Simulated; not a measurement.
LiIn in space group Fd-3m (No. 227; Li on 8a, In on 8b) is relaxed with PBE in a plane-wave PAW code. What lattice parameters of the conventional cell result?

a = 6.903 Å.

The first step of the workflow began from a Materials Project structure, measured or hypothetical; the Crystallography Open Database files this formula in space group No. 227, but the cells were not matched. Its standing as an ambient phase is unchecked. Symmetry was held in the PBE relaxation; of distortions, only those at the zone centre were tested.

Potentials: the later of the program's two PAW sets.
